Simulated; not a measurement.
A generated cell, not matched to a known phase here, of ZrPbSe: P4/nmm, origin choice 1 (No. 129), tP6; a = b = 4.0365 Å, c = 8.3704 Å, α = β = γ = 90.00°; Zr 2c (0.500, 0.000, 0.289); Pb 2a (0.000, 0.000, 0.000); Se 2c (0.000, 0.500, 0.380). All values below come from PBEsol (plane waves to 420 eV, PAW, scalar-relativistic). Element references, the lowest calculated here: Zr (P6/mmm, not the ambient form), Se (P3₁21), Pb (Fm-3m).

**Question.** What is the computed formation energy of this P4/nmm form of ZrPbSe from the elements (PBEsol)?

**Answer.** -0.63 eV/atom.

**Question.** How does this cell stand against the other phases calculated?

**Answer.** It lies 0.04 eV/atom above their hull: ZrPbSe → Pb + 0.5 ZrSe2 + 0.5 Zr (Zr P6/mmm, Pb Fm-3m, ZrSe2 P-3m1) releases that much. A lower structure of this composition may exist.

This is the hull of the energies calculated here, no anion corrections; phases that were not calculated are missing from it. Values are rounded to 0.01 eV/atom. Not shown to be the ambient phase of their composition (a lower form may be missing, and a cell relaxed within its start's symmetry can be a saddle point): ZrPbSe (P4/nmm). Spin-orbit coupling is missing from these energies, which matters for elements this heavy. The compounds carry no spin polarisation.
